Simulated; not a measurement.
A starting guess for Ce:

```xyz
1
Lattice="0.0000 2.5800 2.5800 2.5800 0.0000 2.5800 2.5800 2.5800 0.0000" Properties=species:S:1:pos:R:3 pbc="T T T"
Ce     0.0000     0.0000     0.0000
```
Starting moments (μB, in the order of the atoms Ce): 1.0.

Problem. What pressure does PBE+D3(BJ) in a plane-wave PAW code find here?

Solution. -7.2 GPa.

Problem. Cell and atoms are relaxed under the start's symmetry. What changes?

Solution. The volume shrinks by 29.2 % and the energy changes by -338 meV/atom; space group Fm-3m. Structure at the end of this first relaxation, on a coarse k-mesh:
```xyz
1
Lattice="0.0000 2.2994 2.2994 2.2994 0.0000 2.2994 2.2994 2.2994 0.0000" Properties=species:S:1:pos:R:3 pbc="T T T"
Ce     0.0000     0.0000     0.0000
```

The PBE+D3(BJ) relaxation kept the symmetry of its start. The workflow began spin-polarised and lost its moments. The 4f shell is in the valence. No Hubbard U is applied. The pairwise dispersion correction was not fitted to metals. Scalar-relativistic: spin–orbit coupling is off unless named, which matters more the heavier the elements.

Potentials: the earlier of the program's two PAW sets.
